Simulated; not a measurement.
**From formation energies to a reaction energy: TaGe4**

Level of theory: DFT PBE, scalar-relativistic, plane waves, PAW. Settings: cutoff 420 eV, Γ-centred meshes spaced at most about 0.3 Å⁻¹, and about 0.25 Å⁻¹ or finer for metals (2π included), Gaussian smearing. No spin polarisation.

Energies over the elements count from the elements' standard structures at the same level, with no fitted energy shifts.

Temperature and zero-point effects are left out. Spin–orbit coupling, which can matter for Ta, is left out.

A trial structure of TaGe4 (reached from: ordered superstructure of bcc; relaxed: space group I4/m (No. 87), a = 6.740 Å, c = 3.815 Å) has a formation energy of 0.189 eV/atom. At its composition the lowest mixture among the elements and 3 reference phases computed alike (others may be missing) consists of these:

| phase | source | ΔE_f (eV/atom) |
| --- | --- | --- |
| Ge (solid) | element | -0.003 |
| TaGe2 (P6_222) | COD | -0.223 |

The lowest database cell of Ge (-0.003) lies slightly below the reference, hence the non-zero entry.

Question: Write the balanced decomposition and find its energy per atom, per formula unit and per mole of formula units.

Answer: Balancing Ta and Ge gives TaGe4 → 2 Ge + TaGe2. The left side holds 5 atoms, and the products take 2/5 (Ge) and 3/5 (TaGe2) of them. The mixture therefore lies at 2/5 × (-0.003) + 3/5 × (-0.223) = -0.135 eV/atom. The reaction energy is -0.135 − (0.189) = -0.324 eV/atom. Times 5 atoms that is -1.620 eV per TaGe4, and times 96.485 it is -156 kJ per mole of TaGe4. Decomposition is downhill, so the trial structure is unstable against this mixture.
